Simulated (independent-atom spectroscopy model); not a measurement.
**Angle-resolved photoemission from 18 nm La₂O₃ on Si**

Calculated: angle-resolved photoelectron peak ratio of a uniform film on a substrate, with effective attenuation lengths from TPP-2M inelastic mean free paths (nominal band gaps) corrected for elastic scattering by the single-scattering albedo, Dirac-Hartree-Slater cross sections, magic-angle geometry in the dipole approximation. Angles are from the surface normal. Film La₂O₃ (6.23 g/cm³) on Si (2.33 g/cm³), photon energy 9251.7 eV, peaks La 2p3/2 (film) and Si 1s (substrate).

Attenuation lengths: 4.90 nm for the film peak in the film, 8.91 nm for the substrate peak in the film and 12.1 nm in the substrate.

The ratio is R = R∞·[1 − exp(−d/(L_f cos θ))]/exp(−d/(L_s cos θ)), with L_f and L_s the first two lengths and R∞ = 2.144 the ratio of the bulk signals, which holds the third.

```
emission angle (°)  film/substrate ratio
                 0                  15.8
                10                  16.3
                20                  18.0
                30                  21.8
                40                  29.7
                45                  37.1
                50                  49.5
                55                  72.5
```
